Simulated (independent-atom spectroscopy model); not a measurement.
# Dy₄InNi₂Ge₄: ion backscattering

Material: Dy₄InNi₂Ge₄, density 8.99 g/cm³ (from a cell in the Crystallography Open Database). Simulated ion backscattering from a thin film (Rutherford cross sections with L'Ecuyer screening, mean atomic weights, no energy loss or resonances); ideal resolution, and atoms about as light as the ion give no peak.

Input settings:

```yaml
task: "rbs"
elements: ["Dy", "In", "Ni", "Ge"]
counts: [4, 1, 2, 4]
density: 8.99   # g/cm^3
ion: "H"
ion_energy: 0.3   # MeV
scattering_angle: 120   # deg
```

Conditions: 0.3 MeV ¹H ions, scattering angle 120°.

| energy (keV) | assignment | relative intensity | kinematic factor | cross section (b/sr) |
| --- | --- | --- | --- | --- |
| 284.9 | Ni | 9.3 | 0.9498 | 19.8 |
| 287.8 | Ge | 24.2 | 0.9592 | 25.8 |
| 292.2 | In | 14.0 | 0.9740 | 59.6 |
| 294.5 | Dy | 100.0 | 0.9816 | 107 |
